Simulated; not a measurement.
Method: DFT PBE, scalar-relativistic, plane waves, PAW. Settings: cutoff 420 eV, Γ-centred meshes spaced at most about 0.3 Å⁻¹ (2π included), Gaussian smearing. No spin polarisation.

Formation energies are uncorrected and refer to the elements' standard structures at the same level. The references include black phosphorus.

All energies are static (0 K, no zero-point motion). Kohn–Sham gaps at this level usually fall short of measured ones. The reference form of P is held partly by dispersion forces, which this level lacks.

The competitors are the elements and 7 reference phases of this chemical system (from databases or known types: GaP, In3Ga, InGa, InGa3, InGaP2, InP, InP3), relaxed at the same level; other known phases may be missing.

Question: Find a crystal containing In, Ga and P that lies within 0.1 eV/atom of the hull of database phases or under it, with a gap near 0.8 eV.

Answer: InGa₂P₃, space group P3m1 (No. 156), at -0.338 eV/atom against the elements, with a gap of 0.78 eV on its mesh. In is surrounded by 4 P at 2.51–2.57 Å; Ga on its first site is surrounded by 4 P at 2.37–2.43 Å; Ga on its second site has 4 P at 2.39–2.43 Å; P on its first site has 1 Ga at 2.37 Å and 3 In at 2.51 Å; 2 more sites not described.

Space group P3m1 (No. 156). a = 3.998 Å, b = 3.998 Å, c = 9.840 Å, α = 90.00°, β = 90.00°, γ = 120.00°
```csv
atom,site,symmetry,x,y,z
In,1b,3m.,0.3333,0.6667,0.6651
Ga,1a,3m.,0.0000,0.0000,0.0065
Ga,1c,3m.,0.6667,0.3333,0.3262
P,1a,3m.,0.0000,0.0000,0.7652
P,1b,3m.,0.3333,0.6667,0.4036
P,1c,3m.,0.6667,0.3333,0.0835
```

The lowest competing mixture:

| phase | space group | source | share of atoms | ΔE_f (eV/atom) |
| --- | --- | --- | --- | --- |
| GaP | F-43m (No. 216) | Materials Project | 0.6667 | -0.432 |
| InP | F-43m (No. 216) | Materials Project | 0.3333 | -0.245 |

The candidate lies 32 meV/atom above it. The candidate matches no cell in the subsets of the Crystallography Open Database and the Materials Project at hand. That margin is within the range where metastable phases are often made. Whether it is a true minimum wasn't tested by phonons. The answer needn't be unique; the calculation gave this one.
